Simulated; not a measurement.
Values for one crystal, relaxed and computed with an electronic-structure code at the PBE level (PAW); other levels are named.

- Volume per atom = 10.17 Å³
- Electronic character = metallic (no gap)
- Formation energy from the elements (no fitted shifts) = -0.83 eV/atom
- Bulk modulus (Birch–Murnaghan fit) = 250 GPa
- Density of states at the Fermi level = 0.14 states/eV per atom (mean over ±0.08 eV)
- Pressure derivative B′ = 4.0

Q: Which of these materials gives this?
(A) SiC, NiAs type
(B) TiC, rock salt
(C) TiSi, P-6m2 (Ti on 1a, Si on 1f)
(D) SiC, rock salt

A: B, TiC, rock salt

Space group Fm-3m (rock salt). Symmetry was held in the PBE relaxation. The run is not spin-polarised. The references are the lowest solids computed at this level, not always the standard phases.

Potentials: the later of the program's two PAW sets.
